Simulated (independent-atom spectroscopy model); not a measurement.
Calculated for a thin film: kinematic factor at the mean atomic weight, Rutherford cross section in the laboratory frame with L'Ecuyer screening, area = atoms × cross section. Energy loss, isotope splitting and nuclear resonances are left out, resolution is ideal, and atoms about as light as the ion give no peak. Conditions: 0.2 MeV ¹H ions, scattering angle 165°.

Q: Which composition gives this spectrum?

```
energy (keV)  relative intensity
       169.9               100.0
       186.9                38.4
       188.2                44.0
```

In this model the signal per atom, relative to the largest, is 0.162 for the peak at 169.9, 0.873 for the peak at 186.9, 1.00 for the peak at 188.2.

A. Mg₁₂ZnNi₂
B. Mg₁₃Zn₂Ni₂
C. Mg₁₄ZnNi
D. Mg₁₃ZnNi₂

A: C. Assignments: 169.9 Mg, 186.9 Ni, 188.2 Zn. Intensity over signal per atom gives Mg 100.0/0.162 ≈ 620, Ni 38.4/0.873 ≈ 44, Zn 44.0/1.00 ≈ 44, in the ratio 14 : 1 : 1.
